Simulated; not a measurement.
The cell whose phonons are given is a generated cell of ZrS2: the first start was made by placing the elements on the sites of a structure type, and the end was not matched to a known phase here, so it may be hypothetical. Known forms of ZrS2 include space group No. 164.

Phonons of a relaxed structure of ZrS₂ by density-functional perturbation theory (low response-accuracy setting, no LO–TO term) at the zone centre. Level of theory: PBE (plane waves to 420 eV, PAW, scalar-relativistic). Γ-centred k-mesh 4×4×4, Fermi–Dirac smearing 0.05 eV. The values are rounded to 5 cm⁻¹; in metals and narrow-gap cells they move by 10 % and more with mesh and smearing.

```
CELL_PARAMETERS angstrom
      6.34589     0.00000     0.00000
      0.00000     6.34589     0.00000
      0.00000     0.00000     6.34589
ATOMIC_POSITIONS crystal
  Zr 0.00000 0.00000 0.00000
  Zr 0.50000 0.50000 0.00000
  Zr 0.00000 0.50000 0.50000
  Zr 0.50000 0.00000 0.50000
  S  0.34779 0.34779 0.34779
  S  0.84779 0.15221 0.65221
  S  0.65221 0.84779 0.15221
  S  0.15221 0.65221 0.84779
  S  0.65221 0.65221 0.65221
  S  0.15221 0.84779 0.34779
  S  0.34779 0.15221 0.84779
  S  0.84779 0.34779 0.15221
```

Space group Pa-3 (No. 205).

Q: Are there soft modes? Where, and how strong?

A: It is dynamically unstable: imaginary modes at Γ (105i cm⁻¹).

Q: Give the phonon wavenumbers.

A: 
```tsv
q	wavenumbers (cm⁻¹; i marks imaginary)
Γ	105i (×3), 0 (×3), 20 (×2), 75 (×3), 95, 120 (×3), 130, 155 (×3), 160, 215 (×3), 235 (×2), 250 (×3), 255 (×2), 270 (×3), 330 (×3)
```

Q: The atoms are displaced along the most unstable mode at Γ (one member of a degenerate set) (largest move 0.15 Å) and cell and atoms are relaxed. What results?

A: The pattern moves Zr by 1.00, S by 0.92 (largest amplitude of each element, relative to the largest of all) and lowers the symmetry to Pca2₁ (No. 29) in a cell of 12 atoms. On relaxation it does not go back: it reaches Pca2₁ (No. 29), 175 meV/atom below the parent; volume -4.7 %; gap 0.28 → 0.99 eV (no spin-orbit coupling). The new group is polar.

The relaxed cell, which may be as hypothetical as its parent, has the orthorhombic space group Pca2₁ (No. 29), Pearson symbol oP12. Conventional cell: a = 6.4366 Å, b = 6.1180 Å, c = 6.1818 Å, α = β = γ = 90.00°. Zr on 4a is coordinated by 7 S at 2.491–2.706 Å. S1 on 4a is coordinated by 4 Zr at 2.631–2.706 Å. S2 on 4a has 3 Zr at 2.491–2.696 Å (trigonal planar). (Neighbours: up to the widest gap in distance over summed covalent radii, below 1.35, at either atom; cation-cation and far metal-metal contacts left out.)

No spin polarisation in the result.
